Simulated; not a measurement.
RbF (rock salt, Fm-3m) at seven volumes, plane-wave PAW PBE, scaled uniformly. One row is withheld.

| V (Å³/atom) | P (GPa) | gap on the k-mesh (eV) |
|---|---|---|
| 21.550 | ? | ? |
| 22.261 | 1.78 | 5.75 |
| 22.971 | 0.81 | 5.63 |
| 23.681 | 0.00 | 5.51 |
| 24.392 | -0.68 | 5.40 |
| 25.102 | -1.25 | 5.28 |
| 25.813 | -1.72 | 5.17 |

Question: Fit the shown pressures and predict the withheld one.

Answer: P = (3/2)B₀(x^(7/2) − x^(5/2))[1 + (3/4)(B′ − 4)(x − 1)] with x = (V₀/V)^(2/3). Least squares on the six rows gives V₀ = 23.680 Å³/atom, B₀ = 24.7 GPa, B′ = 4.96. At V = 21.550, x = 1.0649 and P = 2.94 GPa. The run itself gave 2.94 GPa.

Question: Do the same for the gap.

Answer: A parabola in y = ln(V/V₀) gives E_g = 5.51 + (-3.9)y + (-1)y² eV; at y = -0.0943 that is 5.87 eV. The run gave 5.87 eV.

The cell was relaxed with PBE under the symmetry of its start; phonons on a q-mesh show no instability. Spin–orbit coupling is left out wherever it is not named.

Potentials: the later of the program's two PAW sets.
